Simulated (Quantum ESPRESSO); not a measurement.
Field gradients of PN₃ from the PAW reconstruction of the field gradient on a scalar-relativistic PBE ground state (a modified build of Quantum ESPRESSO, JTH datasets), 25 Ha, k-mesh 6×6×4 through Γ:

```xyz
4
Lattice="4.0528 0.1504 0.0000 0.1504 4.0528 0.0000 0.0000 0.0000 5.9538" Properties=species:S:1:pos:R:3 pbc="T T T"
P      3.8865     3.8865     0.0000
N      0.7443     0.7443     0.0000
N      2.2773     1.4983     2.9769
N      1.4983     2.2773     2.9769
```
The cell was made here from a computed Materials Project entry: one of 4 N replaced by P, cell and atoms relaxed (PBE without dispersion, pw.x of Quantum ESPRESSO, symmetry kept). The parent is N2 in P4₂/mnm; whether this form has been observed was not checked. The swapped cell is a model, not a known phase. Stability against distortions was not tested. The layers lie 3.0 Å apart; this gap hangs on dispersion, and neither it nor the stacking was checked against the measured crystal.

Vzz is the sum of three terms, each taken along its main axis: the smooth valence density, the ions (nucleus and frozen core) with the augmentation charges of all other spheres, and the all-electron minus smooth density in the atom's own sphere. The split hangs on the datasets.  Cores are frozen. Against all-electron runs on small test molecules, this scheme's |Vzz| missed by under 1 % on N. P had no test against all-electron runs.

| site | smooth valence density | ions and other spheres | own sphere | Vzz (a.u.) |
|---|---|---|---|---|
| P (atom 1) | -0.564 | 0.400 | … | … |
| N1 (atom 2) | -0.806 | 0.423 | … | … |
| N2 (atoms 3, 4) | -1.482 | 1.048 | … | … |

What belongs in the gaps?


- P (atom 1), own sphere: -1.747
- P (atom 1), Vzz (a.u.): -1.911
- N1 (atom 2), own sphere: -0.578
- N1 (atom 2), Vzz (a.u.): -0.961
- N2 (atoms 3, 4), own sphere: -0.760
- N2 (atoms 3, 4), Vzz (a.u.): -1.195
